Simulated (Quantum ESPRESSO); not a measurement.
**Kohn-Sham bands of ZrCl2 (R3m)**

```
ZrCl2
1.0
   -1.70241     2.94865     0.00000
   -3.40481     0.00000     0.00000
   -1.70241     0.98288     6.65893
Zr Cl
1 2
Cartesian
  0.00000   0.00000  -0.00140
 -1.70241   0.98288  -1.71360
 -1.70241   0.98288   1.71048
```

Structure: Materials Project mp-23162, symmetrised, not relaxed again. COD (Crystallography Open Database) has an entry of this formula and space group (matched by these alone). Method: PBEsol plane waves in Quantum ESPRESSO 7.5 (PseudoDojo norm-conserving files, 53 Ry, no spin polarisation, no spin-orbit coupling), Bloch states on a 10×10×10 mesh through Γ, Wannier90 4.0.1. Density: 10×10×10 mesh, cold smearing 0.01 Ry. The cell is built of weakly bound layers, chains or molecules, whose nearest atoms lie 3.79 Å apart. Database cells relaxed without dispersion often hold them too far apart, which can enlarge gaps and weakens couplings between them; spacing and stacking were not compared with the measured crystal.

Energies are relative to the valence-band maximum; weights are on the orthonormalised atomic waves of the pseudopotential files, averaged over the group. 26 electrons a cell are treated as valence.

| bands | from (eV) | to (eV) | filling | weight on atomic waves |
|---|---|---|---|---|
| 1 | -49.50 | -49.45 | filled | [?] |
| 2–4 | -27.83 | -27.32 | filled | [?] |
| 5–6 | -17.80 | -16.77 | filled | [?] |
| 7–12 | -7.48 | -4.25 | filled | [?] |
| 13 | -1.09 | 0.00 | filled | [?] |

Which atomic shells make up each group?


- 1, weight on atomic waves: Zr 4s 98 %
- 2–4, weight on atomic waves: Zr 4p 98 %
- 5–6, weight on atomic waves: Cl 3s 88 %, Zr 4d 6 %, Zr 5s 5 %
- 7–12, weight on atomic waves: Cl 3p 86 %, Zr 4d 10 %
- 13, weight on atomic waves: Zr 4d 83 %, Cl 3p 10 %

The Kohn-Sham gap over both meshes and the path is 0.82 eV.
